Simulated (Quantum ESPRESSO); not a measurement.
```cif
data_Pb2S2
_chemical_formula_sum 'S2 Pb2'
_space_group_name_H-M_alt 'P 1'
_space_group_IT_number 1
_cell_length_a 6.16071
_cell_length_b 6.16071
_cell_length_c 4.26793
_cell_angle_alpha 90.000
_cell_angle_beta 90.000
_cell_angle_gamma 141.061
loop_
_space_group_symop_operation_xyz
  'x, y, z'
loop_
_atom_site_label
_atom_site_type_symbol
_atom_site_fract_x
_atom_site_fract_y
_atom_site_fract_z
_atom_site_occupancy
S1 S 0.64008 0.35992 0.75000 1
S2 S 0.35992 0.64008 0.25000 1
Pb1 Pb 0.87315 0.12685 0.75000 1
Pb2 Pb 0.12685 0.87315 0.25000 1
```

Cell and atoms were relaxed with PBE+D3(BJ) from Materials Project entry mp-1018115, within its symmetry.

### Question
What does PBE (pw.x of Quantum ESPRESSO, ONCV potentials, scalar-relativistic) give for the electronic structure near the Fermi level?

### Answer
The PBE gap is direct, 1.04 eV at 25 % of the way from T to Y. Spin-orbit coupling is left out; with 6p states at a band edge it can lower the gap by many tenths of an eV, most of a small gap.

This is not the ordinary phase of the substance; no match was found in the copy of COD used, and its stability was not checked.

Letters of k points follow the standard setting of the lattice, whose axes may be ordered differently from the printed cell.
